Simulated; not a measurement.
Al2HgSe4 in space group I-4 (No. 82; Al on 2d, Al on 2b, Hg on 2a, Se on 8g), plane-wave PAW r²SCAN. The conduction-band minimum lies at Γ, with 1 equivalent valley. Second derivatives d²E/dk² of the lowest band at one valley (eV·Å²), along Cartesian directions:

```csv
direction,d²E/dk²
[100],46.23
[010],46.23
[001],25.67
[110],46.20
[101],35.94
[011],35.94
```

Problem. Find the principal effective masses, the density-of-states mass and the conductivity mass.

Solution. Off-diagonal terms follow from H_xy = H[110] − (H_xx + H_yy)/2, and m*/mₑ = 7.620 eV·Å² over each eigenvalue: 0.16, 0.16, 0.30. One valley's DOS mass (m₁m₂m₃)^(1/3) = 0.20, conductivity mass 3/(Σ 1/mᵢ) = 0.19 mₑ.

Problem. What effective density of states Nc follows at 300 K for parabolic valleys?

Solution. Nc = 2.509e19 × 1 × (0.20)^(3/2) ≈ 2.2e18 cm⁻³.

The workflow started from a Materials Project entry (that database holds measured and hypothetical structures alike); the Crystallography Open Database files this formula in space group No. 82, but the cells were not matched. Its standing as an ambient phase is unchecked. Symmetry was held in the r²SCAN relaxation; whether a distortion lowers the energy is not shown. Scalar-relativistic: spin–orbit coupling is off unless named, which matters more the heavier the elements.

Potentials: the later of the program's two PAW sets.

Edges and masses are those of Kohn–Sham bands, whose gap is no quasiparticle gap.
